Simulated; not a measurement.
Nb$_{3}$Au (A15, Cr3Si type)

```yaml
crystal:
  lattice:
    - [5.23550, 0.00000, 0.00000]
    - [0.00000, 5.23550, 0.00000]
    - [0.00000, 0.00000, 5.23550]
  atoms:
    - { symbol: Nb, position: [0.50000, 0.25000, 0.00000] }
    - { symbol: Nb, position: [0.50000, 0.75000, 0.00000] }
    - { symbol: Nb, position: [0.25000, 0.00000, 0.50000] }
    - { symbol: Nb, position: [0.75000, 0.00000, 0.50000] }
    - { symbol: Nb, position: [0.00000, 0.50000, 0.25000] }
    - { symbol: Nb, position: [0.00000, 0.50000, 0.75000] }
    - { symbol: Au, position: [0.50000, 0.50000, 0.50000] }
    - { symbol: Au, position: [0.00000, 0.00000, 0.00000] }
```

E(V) scan at fixed shape, V₀ the volume above. Symmetry pins the atoms to their sites.

These are PBE (plane waves to 420 eV, PAW, scalar-relativistic) values and carry that method's errors. k mesh 9×9×9 (Γ-centred), Fermi-Dirac smearing 0.05 eV. Energies are smeared free energies. Compression counts positive. Nb3Au is run without spin polarisation. Nb3Au was relaxed with its symmetry unable to fall. Spin-orbit coupling is left out, though Au is heavy. The zero of ΔE is the relaxed starting cell. The last digit holds for this mesh only.

```json
[
 {"V (Å³/atom)": "15.068", "ΔE (meV/atom)": "357.4"},
 {"V (Å³/atom)": "15.547", "ΔE (meV/atom)": "withheld"},
 {"V (Å³/atom)": "16.025", "ΔE (meV/atom)": "142.4"},
 {"V (Å³/atom)": "16.503", "ΔE (meV/atom)": "76.0"},
 {"V (Å³/atom)": "16.982", "ΔE (meV/atom)": "32.1"},
 {"V (Å³/atom)": "17.460", "ΔE (meV/atom)": "7.6"},
 {"V (Å³/atom)": "17.938", "ΔE (meV/atom)": "0.0"},
 {"V (Å³/atom)": "18.417", "ΔE (meV/atom)": "6.9"},
 {"V (Å³/atom)": "18.895", "ΔE (meV/atom)": "26.4"},
 {"V (Å³/atom)": "19.374", "ΔE (meV/atom)": "56.9"},
 {"V (Å³/atom)": "19.852", "ΔE (meV/atom)": "96.7"},
 {"V (Å³/atom)": "20.330", "ΔE (meV/atom)": "144.7"},
 {"V (Å³/atom)": "20.809", "ΔE (meV/atom)": "199.6"}
]
```

**Question.** Fit a third-order Birch-Murnaghan form (E₀, V₀, B₀, B₀′ free) to the given rows and predict ΔE at V = 15.547.

**Answer.** Least squares on the 12 given rows: ΔE = E₀ + (9V₀B₀/16)·y²·[2 + (B₀′ − 4)y], y = (V₀/V)^(2/3) − 1, with V₀ = 17.939 Å³/atom, B₀ = 182.1 GPa (160.2 GPa = 1 eV/Å³; the term in eV is multiplied by 1000), B₀′ = 4.40, E₀ = 0.06 meV/atom; root-mean-square residual 0.09 meV/atom. At 15.547 the fit gives 234.5 meV/atom; the calculation gives 234.8 meV/atom, so the interpolation is off by -0.3 (-0.1 %). For the pressure the fit gives 35.8 GPa against the computed 35.8 GPa.

(A scan under strain: stresses follow from slopes of the energy per volume, elastic moduli from its curvatures.)
